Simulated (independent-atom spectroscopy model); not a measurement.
**X-ray reflectivity of MgO / Si**

Simulated: specular X-ray reflectivity by Parratt recursion with Névot-Croce roughness and Henke factors; no beam divergence or background; θ is the grazing angle of incidence, not 2θ. Photon energy 8047.8 eV; layers from the top.

```tsv
layer	density (g/cm³)	thickness (nm)	roughness of its top (nm)
MgO	3.19	2.3	0.77
Si	2.33	substrate	0.77
```

```
θ (°)  log₁₀ R
  0.1    -0.01
 0.15    -0.01
  0.2    -0.03
 0.25    -0.79
  0.3    -1.31
 0.35    -1.65
  0.4    -1.91
 0.45    -2.13
  0.5    -2.32
 0.55    -2.50
  0.6    -2.66
 0.65    -2.81
  0.7    -2.96
 0.75    -3.10
  0.8    -3.25
 0.85    -3.39
  0.9    -3.53
 0.95    -3.67
    1    -3.81
 1.05    -3.96
  1.1    -4.10
 1.15    -4.25
  1.2    -4.41
 1.25    -4.56
  1.3    -4.72
 1.35    -4.89
  1.4    -5.05
 1.45    -5.23
  1.5    -5.40
 1.55    -5.58
  1.6    -5.76
 1.65    -5.94
  1.7    -6.12
 1.75    -6.29
  1.8    -6.47
 1.85    -6.63
  1.9    -6.79
 1.95    -6.93
    2    -7.07
 2.05    -7.20
  2.1    -7.32
 2.15    -7.43
  2.2    -7.55
 2.25    -7.66
  2.3    -7.78
 2.35    -7.90
  2.4    -8.02
 2.45    -8.15
  2.5    -8.28
 2.55    -8.42
  2.6    -8.57
 2.65    -8.72
  2.7    -8.87
```

The reflectivity stays below one half from 0.25° on. Away from its ends the grid shows no minima deeper than 0.02 in log₁₀ R, and log₁₀ R is -8.9 at 2.7°.
